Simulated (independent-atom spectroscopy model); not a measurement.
X-ray reflectivity of ZrN / SiO₂

Calculated: specular X-ray reflectivity by Parratt recursion with Névot-Croce roughness and Henke factors; no beam divergence or background; θ is the grazing angle of incidence, not 2θ. Photon energy 8047.8 eV; layers from the top.

```csv
layer,density (g/cm³),thickness (nm),roughness of its top (nm)
ZrN,7,4.21,1
SiO₂,2.2,substrate,0.83
```

```
θ (°)  log₁₀ R
  0.1    -0.01
 0.15    -0.02
  0.2    -0.04
 0.25    -0.33
  0.3    -0.54
 0.35    -0.73
  0.4    -0.91
 0.45    -1.09
  0.5    -1.28
 0.55    -1.48
  0.6    -1.68
 0.65    -1.89
  0.7    -2.12
 0.75    -2.36
  0.8    -2.62
 0.85    -2.91
  0.9    -3.23
 0.95    -3.61
    1    -4.08
 1.05    -4.74
  1.1    -6.12
 1.15    -5.52
  1.2    -4.97
 1.25    -4.76
  1.3    -4.68
 1.35    -4.68
  1.4    -4.72
 1.45    -4.79
  1.5    -4.90
 1.55    -5.03
  1.6    -5.18
 1.65    -5.36
  1.7    -5.55
 1.75    -5.77
  1.8    -6.01
 1.85    -6.27
  1.9    -6.55
 1.95    -6.85
    2    -7.15
 2.05    -7.44
```

The reflectivity stays below one half from 0.25° on. Away from its ends the grid shows 1 minimum deeper than 0.02 in log₁₀ R, and log₁₀ R is -7.4 at 2.05°.
